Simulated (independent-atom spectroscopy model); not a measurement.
Ion backscattering of Rb₂NaNdI₆

Material: Rb₂NaNdI₆, density 3.748 g/cm³ (from a DFT-relaxed cell). Calculated for a thin film: kinematic factor at the mean atomic weight, Rutherford cross section in the laboratory frame with L'Ecuyer screening, area = atoms × cross section. Energy loss, isotope splitting and nuclear resonances are left out, resolution is ideal, and atoms about as light as the ion give no peak.

Conditions: 2 MeV ⁴He ions, scattering angle 170°.

```csv
energy (keV),assignment,relative intensity,kinematic factor,cross section (b/sr)
995,Na,0.68,0.4974,0.150
1660,Rb,16.3,0.8302,1.78
1765,I,100.0,0.8823,3.65
1791,Nd,21.3,0.8957,4.67
```

Question: How do the shares of the listed intensity compare with the atomic fractions?

Answer: I: 72.3 % of the intensity, 60.0 % of the atoms; Nd: 15.4 % of the intensity, 10.0 % of the atoms; Rb: 11.8 % of the intensity, 20.0 % of the atoms; Na: 0.5 % of the intensity, 10.0 % of the atoms. The Rutherford cross section grows roughly as Z².
